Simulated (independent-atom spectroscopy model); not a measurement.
## Photoelectron survey of Tb₂InCu₂

Material: Tb₂InCu₂, density 8.831 g/cm³ (from a DFT-relaxed cell). Simulated survey. Each area is atoms × Dirac-Hartree-Slater cross section × dipole angular factor (unpolarised light) × TPP-2M mean free path, with flat transmission and tabulated elemental binding energies, so there are no chemical shifts. The TPP-2M gap parameter is set to 0, which shortens the paths if the solid is an insulator. Listed are full shells bound by more than 14 eV, with kinetic energy above 150 eV and area above 1 % of the strongest (a doublet is listed only if both partners pass the cuts on binding and kinetic energy, and then whole if its stronger partner passes 1 %); Auger lines and the 2s levels of N, O and F are left out, and shallow levels are bands in real solids.

Conditions: photon energy 1486.7 eV, 60° between source and analyser.

```csv
binding energy (eV),assignment,relative intensity
16.9,In 4d5/2,4.8
17.7,In 4d3/2,3.3
22.6,Tb 5p3/2,3.9
28.7,Tb 5p1/2,1.9
45.6,Tb 5s,2.0
73.5,In 4p,8.7
75.1,Cu 3p3/2,11.5
77.3,Cu 3p1/2,6.0
122.5,Cu 3s,6.8
122.9,In 4s,2.6
150.5,Tb 4d,72.3
284.1,Tb 4p3/2,25.2
322.4,Tb 4p1/2,11.4
396.0,Tb 4s,9.3
443.9,In 3d5/2,35.9
451.4,In 3d3/2,24.7
665.3,In 3p3/2,21.3
703.2,In 3p1/2,10.1
827.2,In 3s,6.7
932.7,Cu 2p3/2,58.6
952.3,Cu 2p1/2,29.5
1096.7,Cu 2s,16.2
1241.1,Tb 3d5/2,100.0
1276.9,Tb 3d3/2,63.3
```

Q: How do the shares of the listed intensity compare with the atomic fractions?

A: Tb: 54.0 % of the intensity, 40.0 % of the atoms; Cu: 24.0 % of the intensity, 40.0 % of the atoms; In: 22.0 % of the intensity, 20.0 % of the atoms. Subshell cross sections and mean free paths differ from peak to peak.
